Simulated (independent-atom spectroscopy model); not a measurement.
**X-ray reflectivity of Pt / SiO₂**

Calculated: specular X-ray reflectivity by Parratt recursion with Névot-Croce roughness and Henke factors; no beam divergence or background; θ is the grazing angle of incidence, not 2θ. Photon energy 10000 eV; layers from the top.

```csv
layer,density (g/cm³),thickness (nm),roughness of its top (nm)
Pt,20.27,2.3,0.23
SiO₂,2.2,substrate,0.77
```

| θ (°) | log₁₀ R |
| --- | --- |
| 0.1 | -0.02 |
| 0.15 | -0.04 |
| 0.2 | -0.19 |
| 0.25 | -0.33 |
| 0.3 | -0.46 |
| 0.35 | -0.59 |
| 0.4 | -0.71 |
| 0.45 | -0.84 |
| 0.5 | -0.96 |
| 0.55 | -1.08 |
| 0.6 | -1.21 |
| 0.65 | -1.33 |
| 0.7 | -1.46 |
| 0.75 | -1.59 |
| 0.8 | -1.72 |
| 0.85 | -1.86 |
| 0.9 | -2.00 |
| 0.95 | -2.14 |
| 1 | -2.28 |
| 1.05 | -2.42 |
| 1.1 | -2.57 |
| 1.15 | -2.71 |
| 1.2 | -2.85 |
| 1.25 | -2.99 |
| 1.3 | -3.12 |
| 1.35 | -3.24 |
| 1.4 | -3.34 |
| 1.45 | -3.43 |
| 1.5 | -3.51 |
| 1.55 | -3.58 |
| 1.6 | -3.64 |
| 1.65 | -3.69 |
| 1.7 | -3.74 |
| 1.75 | -3.79 |
| 1.8 | -3.84 |
| 1.85 | -3.89 |
| 1.9 | -3.94 |
| 1.95 | -3.99 |
| 2 | -4.04 |
| 2.05 | -4.10 |
| 2.1 | -4.15 |
| 2.15 | -4.21 |
| 2.2 | -4.26 |
| 2.25 | -4.32 |
| 2.3 | -4.38 |
| 2.35 | -4.43 |
| 2.4 | -4.49 |
| 2.45 | -4.54 |
| 2.5 | -4.60 |
| 2.55 | -4.65 |
| 2.6 | -4.70 |
| 2.65 | -4.76 |
| 2.7 | -4.81 |
| 2.75 | -4.86 |
| 2.8 | -4.91 |
| 2.85 | -4.97 |
| 2.9 | -5.02 |
| 2.95 | -5.07 |
| 3 | -5.12 |
| 3.05 | -5.17 |

The reflectivity stays below one half from 0.25° on. Away from its ends the grid shows no minima deeper than 0.02 in log₁₀ R, and log₁₀ R is -5.2 at 3.05°.
